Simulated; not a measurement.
A short materials screen. An acoustic mirror alternates quarter-wave layers of high and low impedance; the larger the ratio, the fewer layers.

AlN serves as the reference. Each row is paired with the reference. Frequency 2 GHz, 2 pairs, polycrystalline averages.

Levels of theory: density: LDA, relaxed cell; longitudinal speed: LDA, elastic tensor, Hill average.

Runs started from generated or typed cells of the structure named: Cu2ZnGeS4; AlN. Not checked to be the ambient phase: Rb2WCl6 (Fm-3m, cF36). No claim is made that these are known or stable phases: TaSi2 (P6₄22, hP9); MgCdS2 (P4/mmm, tP4). Rb2WCl6 has open-shell W⁴⁺ (5d²) but was run with no starting moments and no Hubbard term, so its row is for a state that may not be the magnetic ground state. Spin–orbit coupling is left out unless named.

```tsv
crystal	density (g/cm³)	v_l (km/s)
Cu2ZnGeS4 (I-4)	4.64	5.64
TaSi2 (P6₄22, hP9)	9.35	6.62
Rb2WCl6 (Fm-3m, cF36)	4.34	3.06
MgCdS2 (P4/mmm, tP4)	4.59	5.73
AlN (wurtzite), reference	3.33	10.62
```

Definitions used: Z = ρ v_l; layer = v_l/4f; ratio = larger Z over smaller Z; isolation ≈ 20 × 2 × log₁₀(ratio), up to a constant set by the substrate.

Problem. Work out impedance, quarter wave, impedance ratio and isolation for Rb2WCl6 (Fm-3m, cF36).

Solution. 
1. Z = 4.34 × 3.06 = 13.28 MRayl
2. quarter wave: 3.06 km/s/(4 × 2 GHz) = 383 nm
3. impedance ratio: larger of 13.28/35.36 and its inverse = 2.663
4. isolation: 20 × 2 × log₁₀(2.663) = 17 dB

Problem. Which order results for impedance ratio (highest first)?

Solution. The same steps for every row:

| crystal | impedance (MRayl) | quarter wave (nm) | impedance ratio | isolation (dB) |
|---|---|---|---|---|
| Cu2ZnGeS4 (I-4) | 26.17 | 705 | 1.351 | 5 |
| TaSi2 (P6₄22, hP9) | 61.90 | 828 | 1.751 | 10 |
| Rb2WCl6 (Fm-3m, cF36) | 13.28 | 383 | 2.663 | 17 |
| MgCdS2 (P4/mmm, tP4) | 26.30 | 716 | 1.344 | 5 |
| AlN (wurtzite), reference | 35.36 | 1330 | 1.000 | 0 |

By impedance ratio (highest first): Rb2WCl6 (Fm-3m, cF36) (2.663 ± 0.17), TaSi2 (P6₄22, hP9) (1.751 ± 0.11), Cu2ZnGeS4 (1.351 ± 0.087) ≈ MgCdS2 (P4/mmm, tP4) (1.344 ± 0.086). The ± follows from allowances picked for this note (density 4 %, longitudinal speed 5 %), carried to first order and added in quadrature, each row's own inputs moving alone; ≈ joins neighbours closer than their two ± added in quadrature.

Sputtered films are textured or amorphous and softer than these crystals; shear waves need a mirror of their own. Where several phases of a formula are at hand, those over 0.1 eV/atom above the lowest were not drawn (by r²SCAN where it compared them, else by the largest value; a layered or molecular lowest phase counts only with a dispersion term); other phases could lie lower still. Rows are a sample by related chemistry or structure, familiar materials first, kept where one row at least reaches a ratio of 2.5. Limits of the draw: impedance over 8 MRayl; for moduli and speeds, an anisotropy index under 2.5, no layered crystals; no unfamiliar magnets, and cubic perovskites only if shown or known to be stable. As a rule kept out of such tables: 4f compounds, open-shell compounds run without a Hubbard term (Rb2WCl6 is an exception here), cells found unstable in the tests at hand, cells close to a higher symmetry, and runs set to a pressure or over 12 % in volume from the crystal's fullest run.
